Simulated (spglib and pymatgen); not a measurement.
**TaSe2: one structure**

A powder of TaSe₂ is trigonal.

Simulated powder pattern, Ag Kα, λ = 0.560885 Å (kinematic, ideal powder, no thermal factors, no anomalous dispersion; the 18 strongest lines at most, above 1 %, up to 2θ = 30°):

| 2θ (°) | I/Imax (%) |
|---|---|
| 4.87 | 80 |
| 10.59 | 12 |
| 11.66 | 100 |
| 14.41 | 78 |
| 14.65 | 5.4 |
| 18.11 | 33 |
| 18.39 | 34 |
| 19.04 | 19 |
| 19.57 | 9.5 |
| 21.83 | 19 |
| 22.30 | 3.9 |
| 23.44 | 20 |
| 23.59 | 8.7 |
| 25.92 | 12 |
| 26.79 | 9.5 |
| 26.98 | 22 |
| 28.69 | 16 |
| 29.96 | 19 |

### Question
Assign Miller indices and find the cell.

### Answer
Centring P, a = b = 3.5098 Å, c = 6.5996 Å, α = β = 90.00°, γ = 120.00°. Lines: 4.87° (0001), 10.59° (1 0 -1 0), 11.66° (0 1 -1 1)+(1 0 -1 1), 14.41° (0 1 -1 2)+(1 0 -1 2), 14.65° (0003), 18.11° (1 0 -1 3)+(0 1 -1 3), 18.39° (1 1 -2 0), 19.04° (1 1 -2 1), 19.57° (0004), 21.83° (2 0 -2 1)+(0 2 -2 1), 22.30° (1 0 -1 4)+(0 1 -1 4), 23.44° (2 0 -2 2)+(0 2 -2 2), 23.59° (1 1 -2 3), 25.92° (0 2 -2 3)+(2 0 -2 3), 26.79° (0 1 -1 5)+(1 0 -1 5), 26.98° (1 1 -2 4), 28.69° (1 2 -3 1)+(2 1 -3 1), 29.96° (1 2 -3 2)+(2 1 -3 2). The structure behind the pattern has space group P-3m1 (No. 164); the lines alone need not fix it.

Coordinates from mp-11324 of the Materials Project (computed, not measured). Worked out with spglib and pymatgen to 0.01 Å.
